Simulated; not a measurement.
Total density of states per atom from PBE in a plane-wave PAW code, in 0.25 eV bins, energy from the Fermi level:

```json
[
 {"E (eV)": "-7.85", "states/eV/atom": "3.53"},
 {"E (eV)": "-7.60", "states/eV/atom": "0.02"},
 {"E (eV)": "-7.35", "states/eV/atom": "0.00"},
 {"E (eV)": "-7.10", "states/eV/atom": "0.00"},
 {"E (eV)": "-6.85", "states/eV/atom": "0.00"},
 {"E (eV)": "-6.60", "states/eV/atom": "1.23"},
 {"E (eV)": "-6.35", "states/eV/atom": "0.82"},
 {"E (eV)": "-6.10", "states/eV/atom": "1.74"},
 {"E (eV)": "-5.85", "states/eV/atom": "1.01"},
 {"E (eV)": "-5.60", "states/eV/atom": "0.00"},
 {"E (eV)": "-5.35", "states/eV/atom": "0.00"},
 {"E (eV)": "-5.10", "states/eV/atom": "0.00"},
 {"E (eV)": "-4.85", "states/eV/atom": "0.00"},
 {"E (eV)": "-4.60", "states/eV/atom": "0.00"},
 {"E (eV)": "-4.35", "states/eV/atom": "0.00"},
 {"E (eV)": "-4.10", "states/eV/atom": "0.00"},
 {"E (eV)": "-3.85", "states/eV/atom": "0.00"},
 {"E (eV)": "-3.60", "states/eV/atom": "0.00"},
 {"E (eV)": "-3.35", "states/eV/atom": "0.00"},
 {"E (eV)": "-3.10", "states/eV/atom": "0.02"},
 {"E (eV)": "-2.85", "states/eV/atom": "0.16"},
 {"E (eV)": "-2.60", "states/eV/atom": "0.17"},
 {"E (eV)": "-2.35", "states/eV/atom": "0.18"},
 {"E (eV)": "-2.10", "states/eV/atom": "0.20"},
 {"E (eV)": "-1.85", "states/eV/atom": "0.23"},
 {"E (eV)": "-1.60", "states/eV/atom": "0.27"},
 {"E (eV)": "-1.35", "states/eV/atom": "0.15"},
 {"E (eV)": "-1.10", "states/eV/atom": "0.10"},
 {"E (eV)": "-0.85", "states/eV/atom": "0.13"},
 {"E (eV)": "-0.60", "states/eV/atom": "0.24"},
 {"E (eV)": "-0.35", "states/eV/atom": "0.32"},
 {"E (eV)": "-0.10", "states/eV/atom": "0.24"},
 {"E (eV)": "0.15", "states/eV/atom": "0.23"},
 {"E (eV)": "0.40", "states/eV/atom": "0.37"},
 {"E (eV)": "0.65", "states/eV/atom": "0.29"},
 {"E (eV)": "0.90", "states/eV/atom": "0.29"},
 {"E (eV)": "1.15", "states/eV/atom": "0.35"},
 {"E (eV)": "1.40", "states/eV/atom": "0.51"},
 {"E (eV)": "1.65", "states/eV/atom": "0.53"},
 {"E (eV)": "1.90", "states/eV/atom": "0.79"},
 {"E (eV)": "2.15", "states/eV/atom": "1.15"},
 {"E (eV)": "2.40", "states/eV/atom": "1.10"},
 {"E (eV)": "2.65", "states/eV/atom": "0.74"},
 {"E (eV)": "2.90", "states/eV/atom": "0.92"}
]
```

Problem. Which compound is it?
(A) Cr2CF2, M2XT2 MXene (hcp sites)-type layer
(B) Hf2F2N, M2XT2 MXene (fcc sites)-type layer
(C) Ti2F2N, M2XT2 MXene (fcc sites)-type layer
(D) Y2F2N, M2XT2 MXene (fcc sites)-type layer

Solution. B, Hf2F2N, M2XT2 MXene (fcc sites)-type layer

Space group P-3m1 (M2XT2 MXene (fcc sites)-type). The layer was typed in or built on a layer type; whether it exists free-standing was not checked. The cell was relaxed with PBE under the symmetry of its start; its stability against distortions is not shown here. The workflow began spin-polarised and lost its moments. Scalar-relativistic: spin–orbit coupling is off unless named, which matters more the heavier the elements.

Potentials: the later of the program's two PAW sets.
